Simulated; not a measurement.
Starting cell, SiO$_{2}$ (space group Imma):

```xyz
12
Lattice="-2.6152 4.7257 4.4406 2.6152 -4.7257 4.4406 2.6152 4.7257 -4.4406" Properties=species:S:1:pos:R:3 pbc="T T T"
Si     0.0000     0.7835     7.4938
Si     2.6152     3.9422    -3.0533
Si     2.6152    -0.7835     3.0533
Si     0.0000     5.5092     1.3873
O      2.6152    -2.3629     3.3442
O      0.0000     7.0886     1.0964
O      1.3076     5.0960     2.2203
O      1.3076    -0.3703     2.2203
O      3.9228    -0.3703     2.2203
O     -1.3076     5.0960     2.2203
O      0.0000     0.0000     0.0000
O      0.0000     4.7257     0.0000
```

A phonon eigenvector at Γ is frozen into this cell: atom i moves by Q times the vector below, so Q is the largest atomic displacement, in Å. The cell is held.

| atom | x | y | z |
|---|---|---|---|
| Si1 | 0.392 | 0.000 | 0.000 |
| Si2 | -0.392 | 0.000 | 0.000 |
| Si3 | -0.392 | 0.000 | 0.000 |
| Si4 | 0.392 | 0.000 | 0.000 |
| O7 | 0.785 | 0.000 | -0.619 |
| O8 | -0.785 | 0.000 | 0.619 |
| O9 | -0.785 | 0.000 | -0.619 |
| O10 | 0.785 | 0.000 | 0.619 |

Atoms not listed stay in place.

Calculation: LDA (plane waves to 420 eV, PAW, scalar-relativistic). k mesh 6×6×6 (Γ-centred), Fermi-Dirac smearing 0.05 eV. E stands for the smeared free energy. Compression counts positive. SiO2 was relaxed with its symmetry unable to fall, and the resulting structure is a saddle: another mode at Γ, not the one followed here, is imaginary (57i cm⁻¹ by perturbation theory). This structure of SiO2 comes from the Materials Project and wasn't matched to a measured cell, so whether it has been observed is unchecked; the measured cells at hand (No. 180 is high-temperature β-quartz) have space group No. 92 or 136 or 152 or 180. The zero of ΔE is the undisplaced structure.

```
Q (Å)   ΔE (meV/cell)  −dE/dQ from forces (eV/Å)  P (GPa)
------  -------------  -------------------------  -------
-0.100            4.3                      0.094    -0.24
-0.083            2.9                      0.074    -0.16
-0.067            1.8                      0.057    -0.10
-0.050            1.0                      0.041    -0.06
-0.033            0.4                      0.027    -0.02
-0.017            0.1                      0.013     0.00
0.000             0.0                      0.000     0.00
0.017             0.1                     -0.013     0.00
0.033             0.4                     -0.027    -0.02
0.050             1.0                     -0.041    -0.06
0.067             1.8                     -0.057    -0.10
0.083             2.9                     -0.074    -0.16
0.100             4.3                     -0.094    -0.24
```

Summary:

| Property | Result |
|---|---|
| Energy at Q = 0.100 Å | 4.3 meV/cell |
| Space group of the distorted cell | C2/c (No. 15), lowered from Imma |
| Symmetry of the curve | even: the same for both signs |
| Shape of the curve | a single well with its minimum at or next to zero displacement |
| Harmonic wavenumber from the curvature (finite differences) | 51 cm⁻¹ |
| Wavenumber by perturbation theory (DFPT, on the same k mesh) | 51 cm⁻¹ |

The 13 points together took about 2.6 core-minutes (a rough figure).

(For displaced atoms, the force is minus the slope of the energy, and its curvature is a force constant, which sets phonon frequencies.)
